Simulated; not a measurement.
## Is this GaO stable against decomposition?

All numbers below come from DFT PBE, scalar-relativistic, plane waves, PAW. All cells share a 420 eV cutoff and Γ-centred k meshes spaced at most about 0.3 Å⁻¹ (about 0.25 or finer for metals, 2π included). No spin polarisation.

Energies over the elements count from the elements' standard structures at the same level (O₂ as a molecule), with no fitted energy shifts.

All energies are static (0 K, no zero-point motion). In GaO Pm-3m an odd number of electrons in the primitive cell allows no gap without spin; a larger cell or a magnetic state could open one.

The competitors are the elements and 3 reference phases of this chemical system (from databases or known types: Ga2O, Ga2O3, GaO), relaxed at the same level; other known phases may be missing.

The candidate was reached from: TbMg type (Pm-3m).

```cif
data_structure
_symmetry_space_group_name_H-M 'Pm-3m'
_symmetry_Int_Tables_number 221
_cell_length_a 2.8338
_cell_length_b 2.8338
_cell_length_c 2.8338
_cell_angle_alpha 90.000
_cell_angle_beta 90.000
_cell_angle_gamma 90.000
_cell_volume 22.76
loop_
_atom_site_label
_atom_site_type_symbol
_atom_site_symmetry_multiplicity
_atom_site_Wyckoff_symbol
_atom_site_fract_x
_atom_site_fract_y
_atom_site_fract_z
_atom_site_occupancy
Ga1 Ga 1 a 0.00000 0.00000 0.00000 1
O1 O 1 b 0.50000 0.50000 0.50000 1
```

Q: Into what would it decompose?

A: Its formation energy is -0.360 eV/atom. The lowest competing mixture at this composition is this:

```tsv
phase	space group	source	share of atoms	ΔE_f (eV/atom)
Ga	-	element	0.1667	-0.0013
Ga2O3	C2/m (No. 12)	Materials Project	0.8333	-1.823
```

The lowest database cell of Ga (-0.0013) lies slightly below the reference, hence the non-zero entry.

The mixture lies at -1.519 eV/atom, and the candidate lies 1.16 eV/atom above it. The candidate matches no cell in the subsets of the Crystallography Open Database and the Materials Project at hand. The margin is far too high for a likely synthesis. It has the caesium chloride type.
